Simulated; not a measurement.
**Question.** SrRuO₃ (cubic perovskite, space group No. 221) is relaxed with plane-wave PAW PBEsol. What lattice parameters of the conventional cell result?

**Answer.** a = 3.911 Å.

**Question.** Is it a metal or does it have a gap at this level?

**Answer.** No gap at this level.

Space group Pm-3m (cubic perovskite). The workflow started from a Materials Project entry (that database holds measured and hypothetical structures alike); the Crystallography Open Database copy checked does not list it. COD files the formula under space group No. 62, so this cell is another polymorph or a model. Its standing as an ambient phase is unchecked. The PBEsol relaxation kept the symmetry of its start; its stability against distortions is not shown here. Spin order of the final state: ferromagnetic, chosen from 4 collinear starts compared on coarse meshes (ties went to the first, and starts can fall back to one state), not a proven ground state. No Hubbard U is applied. Scalar-relativistic: spin–orbit coupling is off unless named, which matters more the heavier the elements.

Potentials: the later of the program's two PAW sets.
